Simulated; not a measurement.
Formation energies at 0 K from DFT-r²SCAN with PAW potentials, against the elements in the same set-up, with no fitted corrections (the last digit of each value is uncertain):

```json
[
 {"phase": "CdSe, wurtzite", "ΔH_f (eV/atom)": "-0.764"},
 {"phase": "CdSe2, Pa-3 (Cd on 4a, Se on 8c)", "ΔH_f (eV/atom)": "-0.466"},
 {"phase": "CdTe, zinc blende", "ΔH_f (eV/atom)": "-0.568"},
 {"phase": "TeSe2, C2 (Te on 2b, Se on 4c)", "ΔH_f (eV/atom)": "-0.011"}
]
```

Question: Is Cd4TeSe3, Pmm2 (Pearson symbol oP8) stable against these phases and the elements? Estimate its formation energy too.

Answer: Its ΔH_f is -0.706 eV/atom. The lowest competing mixture is 0.75 CdSe + 0.25 CdTe (fractions of atoms) at about -0.715 eV/atom, so it lies about 9 meV/atom above it and would decompose at 0 K. The full set behind this holds at least three quarters of the ordered compounds of these elements in the selection from the Crystallography Open Database that was checked; others could change the result.

Standing as an ambient phase not checked: Cd4TeSe3, Pmm2 (Pearson symbol oP8); CdSe2, Pa-3 (Cd on 4a, Se on 8c); TeSe2, C2 (Te on 2b, Se on 4c). Weakly bound layers, chains or molecules computed without a dispersion correction, so cells and soft constants are ill determined: TeSe2, C2 (Te on 2b, Se on 4c). All cells were relaxed under the symmetry of their starts (and spin orders); stability against distortions was not tested throughout. Spin–orbit coupling is left out wherever it is not named.

Potentials: the later of the program's two PAW sets.

Formation energies count from the lowest solids of the elements computed at the same level, not from gases.
